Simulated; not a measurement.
BaTiO3 in space group Amm2 (No. 38; Ba on 2a, Ti on 2b, O on 2a, O on 4e), PBE in a plane-wave PAW code. The conduction-band minimum lies at Γ, with 1 equivalent valley. Second derivatives d²E/dk² of the lowest band at one valley (eV·Å²), along Cartesian directions:

```tsv
direction	d²E/dk²
[100]	13.27
[010]	5.239
[001]	7.876
[110]	9.249
[101]	10.57
[011]	6.548
```

Question: Find the principal effective masses, the density-of-states mass and the conductivity mass.

Answer: Off-diagonal terms follow from H_xy = H[110] − (H_xx + H_yy)/2, and m*/mₑ = 7.620 eV·Å² over each eigenvalue: 0.57, 0.97, 1.5. One valley's DOS mass (m₁m₂m₃)^(1/3) = 0.93, conductivity mass 3/(Σ 1/mᵢ) = 0.87 mₑ.

Question: What effective density of states Nc follows at 300 K for parabolic valleys?

Answer: Nc = 2.509e19 × 1 × (0.93)^(3/2) ≈ 2.3e19 cm⁻³.

This is a known low-temperature phase of the composition, computed here at zero pressure and temperature. The cell was relaxed with PBE under the symmetry of its start; its stability against distortions is not shown here. The run is not spin-polarised. Spin–orbit coupling is left out wherever it is not named.

Potentials: the later of the program's two PAW sets.

Edges and masses are those of Kohn–Sham bands, whose gap is no quasiparticle gap.
